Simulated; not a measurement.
Input file for the unnamed code:

Unnamed-code input:
```yaml
crystal:
  lattice:
    - [-2.3834281606, 2.3834281606, 8.3464536477]
    - [2.3834281606, -2.3834281606, 8.3464536477]
    - [2.3834281606, 2.3834281606, -8.3464536477]
  atoms:
    - { symbol: Ca, position: [0.1751016197, 0.1751016197, 0.0] }
    - { symbol: Ca, position: [0.8248983803, 0.8248983803, 0.0] }
    - { symbol: Ca, position: [0.0, 0.5, 0.5] }
    - { symbol: Ca, position: [0.5, 0.0, 0.5] }
    - { symbol: Sb, position: [0.3644595389, 0.3644595389, 0.0] }
    - { symbol: Sb, position: [0.6355404611, 0.6355404611, 0.0] }
kpoints:
  mp_grid: { grid: [8, 8, 8] }
  band_path:
    path:
      - [[0.0, 0.0, 0.0], [0.0, 0.0, 0.5], [0.25, 0.25, 0.25], [0.0, 0.5, 0.0], [0.0, 0.0, 0.0], [0.5, 0.5, -0.5], [0.2703863826, 0.7296136174, -0.2703863826]]  # Γ-X-P-N-Γ-M-S
      - [[-0.2703863826, 0.2703863826, 0.2703863826], [0.0, 0.0, 0.0]]  # S_0-Γ
      - [[0.0, 0.0, 0.5], [-0.0407727651, 0.0407727651, 0.5]]  # X-R
      - [[0.5, 0.5, -0.0407727651], [0.5, 0.5, -0.5]]  # G-M
      - [VBM, CBM]
    npoints: 12
hamiltonian:
  xc: r2scan
  pseudopotentials: { kind: paw }
scf:
  n_extra_bands: 12
  convergence: { dr2_threshold: 0.0000000001 }
  occupations: { method: fixed }
checkpoint: { write: static.run }
output:
  forces: true
  stress: true
  eigenvalues: true
  cutoff_correction: 700 eV
  dos:
    e_range: [-15.0, 12.0]
    de: 0.05
    nscf_kmesh: { grid: [12, 12, 12] }
    projected: { site_lists: { cell: [Ca, Sb] } }
```

Output (shortened):

```
basis.fft_grid_basis auto: the FFT boxes are laid along the combinations [[1, 0, 1], [0, 1, 1], [0, 0, 1]] of the cell's own vectors, 4.767, 4.767 and 9.001 Å …
Pseudopotentials: kind: paw
Pseudopotential: Ca, paw, valence charge 10
Pseudopotential: Sb, paw, valence charge 15
Functional definition: r2SCAN
Crystal: 6 atoms, lattice volume = 189.656 Å³
Basis set: ecut = 500 eV, 4863 PW (Γ), FFT grids on a1+a3, a2+a3, a3, exchange–correlation on 144×144×288 points (64 copies of the dense FFT grid, shifted against one another)
Bands: 47, of which v1, the nominal top of the filled ones, is band 35 counted from 1 (34 counted from 0)
Symmetry: 16 space group operations
Space group: I4/mmm (ITA 139), of the structure as read, at distance tolerance 5.7e-5 Å
k-points: 59 of 512
PAW frozen core: Ca, regenerated for the run's functional
PAW frozen core: Sb, regenerated for the run's functional
Initial wavefunctions: pseudopotential atomic-orbital guess
Eigensolver: davidson
Functional: x = r2scan, c = r2scan; τ floored in thin density (d = 2e-4 eV/Å³)
SCF iter   1: F=—  HF=-20291.167060 eV  |F-HF|=—  |Δ(HF+E_count)|=         —  Δρ=5.85e-3  dr2=1.19e-1  dr2_τ=1.35e-2  ethr=1.77e-3  ⟨swp⟩=5.7  Hψ=10095  notcnv=0  defer=537
all-band conjugate gradients solve this SCF's bands
preconditioner: auto → Resta (q_TF=auto, 2.311 Å⁻¹)
SCF iter   2: F=—  HF=-20291.327866 eV  |F-HF|=—  |Δ(HF+E_count)|=   1.61e-1  Δρ=2.98e-3  dr2=2.68e-2  dr2_τ=4.91e-4  ethr=1.70e-4  ⟨swp⟩=3.2  Hψ=4575  notcnv=0  defer=586
SCF iter   3: F=—  HF=-20291.324238 eV  |F-HF|=—  |Δ(HF+E_count)|=   3.63e-3  Δρ=7.90e-4  dr2=1.33e-3  dr2_τ=1.38e-4  ethr=3.83e-5  ⟨swp⟩=3.1  Hψ=4069  notcnv=0  defer=588
SCF iter   4: F=—  HF=-20291.324726 eV  |F-HF|=—  |Δ(HF+E_count)|=   4.88e-4  Δρ=2.59e-4  dr2=2.01e-4  dr2_τ=1.03e-5  ethr=1.91e-6  ⟨swp⟩=3.1  Hψ=4709  notcnv=0  defer=589
SCF iter   5: F=—  HF=-20291.324778 eV  |F-HF|=—  |Δ(HF+E_count)|=   5.16e-5  Δρ=6.32e-5  dr2=1.41e-5  dr2_τ=5.41e-7  ethr=2.88e-7  ⟨swp⟩=3.0  Hψ=4320  notcnv=0  defer=588
SCF iter   6: F=—  HF=-20291.324778 eV  |F-HF|=—  |Δ(HF+E_count)|=   7.34e-7  Δρ=1.29e-5  dr2=3.76e-7  dr2_τ=7.49e-9  ethr=2.02e-8  ⟨swp⟩=2.6  Hψ=4287  notcnv=0  defer=572
SCF iter   7: F=—  HF=-20291.324902 eV  |F-HF|=—  |Δ(HF+E_count)|=   1.24e-4  Δρ=5.57e-6  dr2=6.99e-8  dr2_τ=1.10e-9  ethr=5.37e-10  ⟨swp⟩=2.1  Hψ=4607  notcnv=0  defer=535
SCF iter   8: F=—  HF=-20291.324902 eV  |F-HF|=—  |Δ(HF+E_count)|=   4.84e-8  Δρ=1.15e-6  dr2=2.85e-9  dr2_τ=1.36e-10  ethr=9.99e-11  ⟨swp⟩=2.0  Hψ=4275  notcnv=0  defer=535
SCF iter  10: F=-20291.324902 eV  HF=-20291.324902 eV  |F-HF|=3.64e-12  |Δ(HF+E_count)|=  6.91e-11  Δρ=7.15e-8  dr2=1.03e-11  dr2_τ=1.27e-12  ethr=1.00e-12  ⟨swp⟩=20.8  Hψ=20211  notcnv=0
SCF 1 converged in 10 iterations: F = -20291.324902 eV  dr2 = 1.03e-11
NSCF: frozen V_eff on 30 k-points
NSCF: frozen V_eff on 30 k-points
NSCF: frozen V_eff on 30 k-points
NSCF: frozen V_eff on 30 k-points
NSCF: frozen V_eff on 18 k-points
NSCF: frozen V_eff on 8 k-points
NSCF: frozen V_eff on 9 k-points
NSCF: frozen V_eff on 6 k-points
NSCF: frozen V_eff on 9 k-points
NSCF: frozen V_eff on 6 k-points
NSCF: frozen V_eff on 6 k-points
NSCF: frozen V_eff on 3 k-points
NSCF: frozen V_eff on 125 k-points
NSCF: frozen V_eff on 163 k-points
SCF converged after 10 iterations
Free energy (F): -20291.324902 eV
Harris-Foulkes:  -20291.324902 eV  (|F-HF|=3.64e-12)
Internal energy: -20291.324902 eV  (E = F + TS)
E sigma→0 (E₀):  -20291.324902 eV
Estimated correction to a cutoff of 700 eV: -0.004595 eV
Fermi energy:    7.743378 eV
--- Per-component energies (eV) ---
  E_band       = -1009.968085
  E_kinetic    = 1524.523893
  E_local      = -6543.842991  (includes V_loc(G=0)·N_el)
  E_nonlocal   = 980.871441
  E_hartree    = 2606.995282
  E_xc         = -801.367633
  E_vxc        = -979.780187  (∫ρ·V_xc dr)
  E_paw        = -12662.711086  (= ΣΔE_a)
  E_vpaw       = -1265.715986  (= ΣTr[D̂ρ^β])
  E_aug_tail   = -0.000018  (compensation charges beyond the density's cutoff)
  E_vtau       = 59.985202  (kinetic-family band-sum trace: ∫τ·v_τ [+ j·A + Jᵃ·Aᵃ] dr)
  E_ewald      = -5395.923202
  E_core_change = 0.129413  (= ΣΔE_core)
  E_smearing   =  0.000000  (= −TS)
  E_closure    =  0.000000  (closes the sum)
  Σ components = -20291.324902   (vs F -20291.324902, Δ=0.00e0)
  [band-id]    e_kinetic+e_local+e_nonlocal+2·e_hartree+e_vxc+e_vpaw+e_augmentation_tail+e_vtau = -1009.968082   (vs E_band -1009.968085, Δ=2.77e-6)
--- Forces (eV/Å), atoms counted from 1 ---
  atom   1  Ca     0.00000000     0.00000000    -0.00023673
  atom   2  Ca     0.00000000     0.00000000     0.00023673
  atom   3  Ca     0.00000000     0.00000000     0.00000000
  atom   4  Ca     0.00000000     0.00000000     0.00000000
  atom   5  Sb     0.00000000     0.00000000     0.00054474
  atom   6  Sb     0.00000000     0.00000000    -0.00054474
  max |Σ_I F_I| component: 8.46e-18 eV/Å
--- Stress (GPa, compression-positive) ---
        0.001249       0.000000       0.000000
        0.000000       0.001249       0.000000
        0.000000       0.000000      -0.001819
  P = ⅓ Tr σ = 0.0002 GPa (0.002 kbar)
  The stress holds the Pulay correction. Without it, at fixed plane waves, as pw.x and ABINIT print it: P = -0.0132 GPa
  The stress includes an estimate of the error left by incomplete SCF convergence (largest component 0.0000 GPa).
--- Band table (eV; the first three rows and the last of 59) ---
  k-point 0: bands = ["-35.7893", "-35.7858", "-35.3291", "-35.2697", "-21.1289", "-21.1288", "-21.1287", "-21.1262", "-21.1257", "-21.1257", "-21.1250", "-21.1250", "-21.1250", "-21.1242", "-15.9202", "-15.9202", "-15.9039", "-15.9039", "-15.8921", "-15.8843", "-15.5947", "-15.5947", "-15.4859", "-15.4102", "-15.3153", "-15.3153", "-2.0038", "-1.3841", "3.8444", "6.1443", "6.1443", "6.3389", "6.5091", "6.6082", "6.6082", "8.6981", "9.1269", "9.1526", "9.3080", "9.6224", "9.6224", "9.9773", "10.1574", "10.6684", "11.1191", "11.6605", "11.9755"]
  k-point 1: bands = ["-35.7890", "-35.7859", "-35.3247", "-35.2740", "-21.1292", "-21.1290", "-21.1288", "-21.1262", "-21.1256", "-21.1255", "-21.1252", "-21.1250", "-21.1246", "-21.1239", "-15.9223", "-15.9215", "-15.9118", "-15.9042", "-15.8877", "-15.8808", "-15.6034", "-15.5534", "-15.4801", "-15.4153", "-15.3616", "-15.3101", "-1.8871", "-1.3391", "4.0218", "5.6606", "5.7253", "5.8846", "6.1517", "6.2956", "7.1907", "8.9419", "9.2388", "9.4006", "9.4436", "9.7438", "9.8580", "10.4337", "10.5261", "10.7663", "11.5076", "11.6511", "11.7921"]
  k-point 2: bands = ["-35.7881", "-35.7863", "-35.3140", "-35.2843", "-21.1295", "-21.1294", "-21.1285", "-21.1261", "-21.1255", "-21.1254", "-21.1252", "-21.1251", "-21.1236", "-21.1233", "-15.9275", "-15.9224", "-15.9207", "-15.9051", "-15.8863", "-15.8767", "-15.6272", "-15.4682", "-15.4658", "-15.4538", "-15.4276", "-15.2957", "-1.6071", "-1.2561", "4.4767", "4.9256", "5.2337", "5.4397", "5.4435", "6.1534", "7.4755", "8.9500", "9.1283", "9.2479", "9.5786", "10.3286", "10.5960", "10.7858", "10.9656", "11.2168", "11.3189", "11.4665", "11.7436"]
  k-point 58: bands = ["-35.7892", "-35.7859", "-35.3291", "-35.2697", "-21.1289", "-21.1288", "-21.1278", "-21.1272", "-21.1262", "-21.1262", "-21.1249", "-21.1244", "-21.1244", "-21.1243", "-15.9222", "-15.9222", "-15.9019", "-15.9019", "-15.9004", "-15.8745", "-15.5947", "-15.5947", "-15.4875", "-15.4102", "-15.3153", "-15.3153", "-1.7541", "-1.6827", "4.4018", "5.3214", "6.2424", "6.2424", "6.4630", "6.4630", "6.7393", "8.3590", "9.3492", "9.3550", "9.7767", "9.7899", "9.9764", "9.9764", "10.4266", "10.7171", "11.1998", "11.1998", "11.3410"]
  band table: 47 of 47 bands, residual norms ≤ 1.0e-3 eV
```

Cost: about 5 core-minutes (a rough figure) on shared cores.

The workflow started from a Materials Project entry (that database holds measured and hypothetical structures alike); the Crystallography Open Database copy checked does not list it. COD files the formula under space group No. 107. This cell's standing as an ambient phase is unchecked. The cell was relaxed with r²SCAN under the symmetry of its start; whether a distortion lowers the energy is not shown. Spin–orbit coupling is left out wherever it is not named.

Potentials: the later of the program's two PAW sets.

The unnamed code is a plane-wave DFT program.
